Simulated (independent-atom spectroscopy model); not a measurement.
Simulated microprobe data: single-scattering Monte Carlo (8000 tracks, Dirac elastic cross sections, Joy-Luo stopping), k-ratios against notional pure-element standards, absorption on the way out, no fluorescence or Coster-Kronig feeding. H to Be give no line.

**Question.** At 20 keV and take-off angle 52.5° a compound of density 5.04 g/cm³ gives the k-ratios Tl Mα 0.506, Co Kα 0.165, Cl Kα 0.227. It holds only these elements. What is its simplest formula?

**Answer.** The composition follows by iterating the matrix correction: TlCoCl₃, with mass fractions Tl 55.3 %, Co 15.9 %, Cl 28.8 %. The matrix corrections, mass fraction over k-ratio, are Tl 1.09, Co 0.97, Cl 1.27; the escaping fractions of the generated X-rays are Tl 0.76, Co 0.94, Cl 0.64.

Run: 0.84 s of CPU time on 1 thread of Intel(R) Xeon(R) Processor @ 2.60GHz (shared host), peak memory 0.87 GiB. The time includes the standards where they had not yet been cached.
